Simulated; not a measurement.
Relaxed candidate structures of MoP:

A. P2₁3 (No. 198), cP8, AFLOW prototype AB_cP8_198_a_a (B20, as in FeSi); a = b = c = 4.794 Å, α = β = γ = 90.00°; Mo 4a (0.125, 0.125, 0.125); P 4a (0.838, 0.838, 0.838)

B. P-6m2 (No. 187), hP2; a = b = 3.206 Å, c = 3.174 Å, α = β = 90.00°, γ = 120.00°; Mo 1a (0.000, 0.000, 0.000); P 1f (0.667, 0.333, 0.500)

C. P2₁/m (No. 11), mP8; a = 4.9356 Å, b = 4.5965 Å, c = 4.9427 Å, α = γ = 90.00°, β = 98.42°; Mo 2e (0.801, 0.250, 0.033); Mo 2e (0.186, 0.250, 0.598); P 2e (0.681, 0.250, 0.516); P 2e (0.295, 0.250, 0.116)

D. P6/mmm (No. 191), hP6, AFLOW prototype AB_hP6_191_f_ad (B35, as in CoSn); a = 5.335 Å, b = 5.335 Å, c = 3.904 Å, α = 90.00°, β = 90.00°, γ = 120.00°; Mo 3f (0.000, 0.500, 0.000); P 1a (0.000, 0.000, 0.000); P 2d (0.333, 0.667, 0.500)

E. P6₃/mmc (No. 194), hP8; a = b = 3.0675 Å, c = 13.8692 Å, α = β = 90.00°, γ = 120.00°; Mo 4f (0.667, 0.333, 0.131); P 2a (0.000, 0.000, 0.000); P 2c (0.333, 0.667, 0.250)

**Question.** Rank these by energy per atom (lowest first), as PBEsol (plane waves to 420 eV, PAW, scalar-relativistic) gives it.

**Answer.** B (reference, the lowest of the structures calculated here), A (+0.19 eV/atom), C (+0.31 eV/atom), E (+0.34 eV/atom), D (+0.66 eV/atom)

1 run with a doubtful electronic state, a coarser numerical grid, an end not at rest or a source that can't be used is left out. Each run could gain symmetry but not lose that of its start, so entries can be saddle points. All of these are generated cells (placed on structure types, drawn at random, substituted or restacked). B is the WC type, the known structure of MoP; the others are hypothetical for this compound. Static energies at zero pressure. No spin polarisation in the result.
